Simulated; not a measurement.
Q: Monolayer V$_{2}$NS$_{2}$ (M2XT2 MXene (fcc sites)-type, P-3m1 in the vacuum cell, 5 atoms) is relaxed with plane-wave PAW PBE. What in-plane lattice and thickness result?

A: a = 3.072 Å; 5.23 Å between the outermost nuclei.

Electronic character: metallic. Work function: 5.36 eV. Highest zone-centre frequency: 560 cm⁻¹. Dynamical stability at Γ: no clearly imaginary mode.

The layer was typed in or built on a layer type; whether it exists free-standing was not checked. The PBE relaxation kept the symmetry of its start. The workflow began spin-polarised and lost its moments. As this level gives no gap, phonon frequencies hold no LO–TO term and depend on the k-mesh and smearing (Fermi–Dirac, 0.1 eV here).

Potentials: the later of the program's two PAW sets.
